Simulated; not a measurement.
Data:

MgF₂:
```
MgF2
1.0
    4.93536     0.00000     0.00000
    0.00000     4.93536     0.00000
    0.00000     0.00000     4.93536
Mg F
4 8
Direct
  0.00000   0.50000   0.50000
  0.50000   0.50000   0.00000
  0.50000   0.00000   0.50000
  0.00000   0.00000   0.00000
  0.34101   0.15899   0.84101
  0.65899   0.84101   0.15899
  0.15899   0.84101   0.34101
  0.84101   0.15899   0.65899
  0.84101   0.34101   0.15899
  0.15899   0.65899   0.84101
  0.65899   0.65899   0.65899
  0.34101   0.34101   0.34101
```

This is the r²SCAN-relaxed structure.

Q: All from plane-wave PAW r²SCAN, unless another level is named. Estimate the band gap.

A: 8.03 eV (direct).

Q: What about the electron effective mass?

A: 0.51 mₑ (isotropic).

Q: Give the valence-band maximum.

A: at Γ.

Space group Pa-3. The first step of the workflow began from a Materials Project structure, measured or hypothetical; the Crystallography Open Database copy checked does not list it. It is not the phase usual at ambient conditions (space group No. 136). The cell was relaxed with r²SCAN under the symmetry of its start; whether a distortion lowers the energy is not shown.

Potentials: the later of the program's two PAW sets.
